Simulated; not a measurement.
CdI2 in space group R-3m (No. 166; Pearson symbol hR9) at seven volumes, the unnamed program at the LDA level (PAW), shape and atoms relaxed at each. One row is withheld.

| V (Å³/atom) | P (GPa) | gap on the k-mesh (eV) |
|---|---|---|
| 30.314 | 2.81 | 2.00 |
| 31.314 | 1.61 | 2.07 |
| 32.313 | 0.67 | 2.10 |
| 33.312 | 0.00 | 2.14 |
| 34.312 | ? | ? |
| 35.311 | -0.75 | 2.20 |
| 36.311 | -0.89 | 2.23 |

Task: Fit the shown pressures and predict the withheld one.

Result: Third-order Birch–Murnaghan: P = (3/2)B₀(x^(7/2) − x^(5/2))[1 + (3/4)(B′ − 4)(x − 1)] with x = (V₀/V)^(2/3). Least squares on the six rows gives V₀ = 33.336 Å³/atom, B₀ = 18.07 GPa, B′ = 11.35. At V = 34.312, x = 0.9809 and P = -0.44 GPa. The run itself gave -0.49 GPa.

Task: Do the same for the gap.

Result: A parabola in y = ln(V/V₀) gives E_g = 2.14 + (1.2)y + (-3)y² eV; at y = 0.0289 the fit gives 2.18 eV before its coefficients are rounded (2.17 eV with the rounded ones printed here). The run gave 2.17 eV.

The first step of the workflow began from a Materials Project structure, measured or hypothetical; the Crystallography Open Database files this formula in space group No. 166, but the cells were not matched. Whether it is the stable phase at ambient conditions was not checked. The LDA relaxation kept the symmetry of its start; whether a distortion lowers the energy is not shown. A crystal of weakly bound layers computed without a dispersion correction: the cell and the soft elastic constants depend strongly on that. Scalar-relativistic: spin–orbit coupling is off unless named, which matters more the heavier the elements.

Potentials: the later of the program's two PAW sets.
